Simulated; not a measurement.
MgSnO$_{3}$:
```
CELL_PARAMETERS angstrom
      3.98580     0.00000     0.00000
      0.00000     3.98580     0.00000
      0.00000     0.00000     3.98580
ATOMIC_POSITIONS crystal
  Mg 0.00000 0.00000 0.00000
  Sn 0.50000 0.50000 0.50000
  O  0.00000 0.50000 0.50000
  O  0.50000 0.50000 0.00000
  O  0.50000 0.00000 0.50000
```

Relaxed with PBEsol. The unnamed program at the PBEsol level (PAW) gives a gap of 0.97 eV.

Question: What gap does HSE06 give on the same cell (PAW)?

Answer: 2.43 eV, 1.45 eV more. The hybrid was solved on a coarser mesh and at special points; its gap is the smallest among all of these.

```
k  v1 PBEsol  c1 PBEsol  v1 HSE06  c1 HSE06
-  ---------  ---------  --------  --------
Γ      -1.12       0.97     -1.21      2.43
R       0.00       2.65       [?]       [?]
M      -0.03       4.73       [?]       [?]
X      -1.13       4.35       [?]       [?]
```

Question: Top valence (v1) and lowest conduction level (c1) in eV from each method's valence maximum (which need not be a listed point): supply the withheld HSE06 values.

Answer: 
- M, v1 HSE06: -0.03
- M, c1 HSE06: 6.32
- R, v1 HSE06: 0.00
- R, c1 HSE06: 4.14
- X, v1 HSE06: -1.18
- X, c1 HSE06: 5.90

Cost on shared cores: the PBEsol run (SCF on a 7×7×7 mesh, then bands and DOS) very roughly 20 core-seconds, the HSE06 run (SCF on 4×4×4, then a few points) around 70 core-seconds (rough); the tasks are unlike.

Space group Pm-3m (cubic perovskite). The cell is a constructed one: a structure type filled with these elements; neither database checked (COD, Materials Project) lists it. Its standing as an ambient phase is unchecked. Symmetry was held in the PBEsol relaxation. At this level the phase is dynamically unstable (imaginary phonons). Spin–orbit coupling is left out wherever it is not named.

Potentials: the earlier of the program's two PAW sets. The files were generated under PBE; for other functionals the program regenerates the frozen cores, and for LDA and PBEsol the local potential too.
